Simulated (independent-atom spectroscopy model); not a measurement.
# Cs₂ZnBr₄: ion backscattering

Material: Cs₂ZnBr₄, density 3.995 g/cm³ (from a DFT-relaxed cell). Calculated for a thin film: kinematic factor at the mean atomic weight, Rutherford cross section in the laboratory frame with L'Ecuyer screening, area = atoms × cross section. Energy loss, isotope splitting and nuclear resonances are left out, resolution is ideal, and atoms about as light as the ion give no peak.

Conditions: 1.5 MeV ⁴He ions, scattering angle 160°.

```csv
energy (keV),assignment,relative intensity,kinematic factor,cross section (b/sr)
1183,Zn,14.9,0.7884,2.17
1235,Br,81.3,0.8232,2.96
1335,Cs,100.0,0.8897,7.29
```

Question: How do the shares of the listed intensity compare with the atomic fractions?

Answer: Cs: 51.0 % of the intensity, 28.6 % of the atoms; Br: 41.4 % of the intensity, 57.1 % of the atoms; Zn: 7.6 % of the intensity, 14.3 % of the atoms. The Rutherford cross section grows roughly as Z².
